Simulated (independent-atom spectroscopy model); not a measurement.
X-ray reflectivity of InSb / VO₂ / SiC

Model calculation of the specular X-ray reflectivity by Parratt recursion with Névot-Croce roughness and Henke factors; no beam divergence or background; θ is the grazing angle of incidence, not 2θ. Photon energy 8047.8 eV; layers from the top.

```
layer  density (g/cm³)  thickness (nm)  roughness of its top (nm)
 InSb             5.65            10.6                       0.46
  VO₂             4.29            2.63                        0.7
  SiC             3.21       substrate                       0.88
```

(θ (°), log₁₀ R): (0.100, -0.03), (0.150, -0.05), (0.200, -0.08), (0.250, -0.13), (0.300, -0.35), (0.350, -0.65), (0.400, -1.10), (0.450, -1.64), (0.500, -2.01), (0.550, -2.09), (0.600, -2.16), (0.650, -2.31), (0.700, -2.51), (0.750, -2.71), (0.800, -2.86), (0.850, -2.98), (0.900, -3.11), (0.950, -3.26), (1.000, -3.37), (1.050, -3.44), (1.100, -3.48), (1.150, -3.55), (1.200, -3.67), (1.250, -3.84), (1.300, -4.02), (1.350, -4.14), (1.400, -4.16), (1.450, -4.15), (1.500, -4.19), (1.550, -4.28), (1.600, -4.43), (1.650, -4.60), (1.700, -4.72), (1.750, -4.78), (1.800, -4.80), (1.850, -4.83), (1.900, -4.90), (1.950, -5.00), (2.000, -5.12), (2.050, -5.23), (2.100, -5.33), (2.150, -5.39), (2.200, -5.45), (2.250, -5.51), (2.300, -5.58), (2.350, -5.67), (2.400, -5.76), (2.450, -5.86), (2.500, -5.95), (2.550, -6.03), (2.600, -6.11), (2.650, -6.18), (2.700, -6.25), (2.750, -6.33), (2.800, -6.41), (2.850, -6.51), (2.900, -6.60), (2.950, -6.69), (3.000, -6.77), (3.050, -6.85)

The reflectivity stays below one half from 0.3° on. Away from its ends the grid shows no minima deeper than 0.02 in log₁₀ R, and log₁₀ R is -6.8 at 3.05°.
